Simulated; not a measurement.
A trial cell of SnSe was relaxed with PBE (plane waves to 420 eV, PAW, scalar-relativistic).

Before: P4/nmm, origin choice 1 (No. 129), tP4; a = 4.073 Å, b = 4.073 Å, c = 7.760 Å, α = 90.00°, β = 90.00°, γ = 90.00°.

After relaxation:

Simulated powder pattern, Cu Kα1, λ = 1.54056 Å (kinematic, ideal powder, no thermal factors, no anomalous dispersion; the 24 strongest lines at most, above 1 %, up to 2θ = 90°):

```json
[
 {"2θ (°)": "25.43", "I/Imax (%)": "7.3"},
 {"2θ (°)": "29.45", "I/Imax (%)": "100"},
 {"2θ (°)": "42.13", "I/Imax (%)": "75"},
 {"2θ (°)": "49.85", "I/Imax (%)": "3.6"},
 {"2θ (°)": "52.23", "I/Imax (%)": "26"},
 {"2θ (°)": "61.10", "I/Imax (%)": "12"},
 {"2θ (°)": "67.27", "I/Imax (%)": "1.4"},
 {"2θ (°)": "69.26", "I/Imax (%)": "33"},
 {"2θ (°)": "77.00", "I/Imax (%)": "25"},
 {"2θ (°)": "82.64", "I/Imax (%)": "1.0"}
]
```

Question: Identify the relaxed structure from its pattern: crystal system, space group and cell.

Answer: Cubic, Fm-3m (No. 225), cF8, rock salt type; a = b = c = 6.0617 Å, α = β = γ = 90.00°. Sites: Sn 4b (0.500, 0.500, 0.500); Se 4a (0.000, 0.000, 0.000).

Question: Index the strongest lines.

Answer: 29.45° (200), 42.13° (220), 52.23° (222), 69.26° (420), 77.00° (422).

No spin polarisation in the result.

The run could not lose the symmetry of its start.

The first start was generated by placing the elements on the sites of a structure type. A measured structure of SnSe has the same space group, Fm-3m (No. 225); the sites were not compared with it. Another known form has space group No. 62.
